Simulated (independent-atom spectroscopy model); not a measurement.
**Ba₂Fe₂Se₂OF₂: electron backscattering and penetration**

Material: Ba₂Fe₂Se₂OF₂, density 5.475 g/cm³ (from a DFT-relaxed cell). Simulated by single-scattering Monte Carlo in a thick homogeneous target (6000 tracks per energy, so values carry statistical noise): Dirac partial-wave elastic cross sections of free atoms and continuous slowing down by the Joy-Luo formula, without straggling or secondary electrons. Tracks are followed down to 3 % of the beam energy or 100 eV, whichever is larger.

Beam tilt 0° from the normal.

| beam (keV) | backscatter coefficient | mean exit energy / beam energy | depth holding 99 % of tracks (nm) | median deposition depth (nm) | radius holding 90 % of exits (nm) |
| --- | --- | --- | --- | --- | --- |
| 2 | 0.33 | 0.69 | 52 | 15 | 25 |
| 7 | 0.34 | 0.70 | 330 | 98 | 170 |
| 15 | 0.34 | 0.71 | 1100 | 330 | 610 |

Run: 1.0 s of CPU time on 1 thread of Intel(R) Xeon(R) Processor @ 2.60GHz (shared host), peak memory 0.87 GiB.
